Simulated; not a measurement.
Yb:
```cif
data_Yb4
_chemical_formula_sum 'Yb4'
_space_group_name_H-M_alt 'Fm-3m'
_space_group_IT_number 225
_space_group_name_Hall '-F 4 2 3'
_cell_length_a 5.06877
_cell_length_b 5.06877
_cell_length_c 5.06877
_cell_angle_alpha 90.000
_cell_angle_beta 90.000
_cell_angle_gamma 90.000
loop_
_atom_site_label
_atom_site_type_symbol
_atom_site_symmetry_multiplicity
_atom_site_Wyckoff_symbol
_atom_site_fract_x
_atom_site_fract_y
_atom_site_fract_z
_atom_site_occupancy
Yb1 Yb 4 a 0.00000 0.00000 0.00000 1
```
(The calculation used a cell of 1 atom; values per cell refer to that cell.)

Relaxed with the unnamed program at the PBEsol level (PAW). Indices refer to the conventional cell of Fm-3m, a = b = c = 5.069 Å, α = β = γ = 90.00°.

Task: Simulate the powder diffraction pattern (Cu Kα1, λ = 1.54056 Å; lines above 1 %) up to 2θ = 90°.

Result: Simulated powder pattern, Cu Kα1, λ = 1.54056 Å (kinematic, ideal powder, no thermal factors, no anomalous dispersion; the 30 strongest lines at most, above 1 %, up to 2θ = 90°):

| 2θ (°) | d (Å) | I/Imax (%) | hkl |
|---|---|---|---|
| 30.52 | 2.926 | 100 | (111) |
| 35.39 | 2.534 | 51 | (200) |
| 50.91 | 1.792 | 37 | (220) |
| 60.53 | 1.528 | 44 | (311) |
| 63.53 | 1.463 | 13 | (222) |
| 74.87 | 1.267 | 6.0 | (400) |
| 82.97 | 1.163 | 19 | (331) |
| 85.63 | 1.133 | 17 | (420) |

The cell was relaxed with PBEsol under the symmetry of its start. The workflow began spin-polarised and lost its moments. The volume lies over 15 % below that of the usual cell of this phase: another minimum, or an error of the functional. The 4f shell is in the valence. No Hubbard U is applied. Spin–orbit coupling is left out wherever it is not named.

Potentials: the later of the program's two PAW sets.
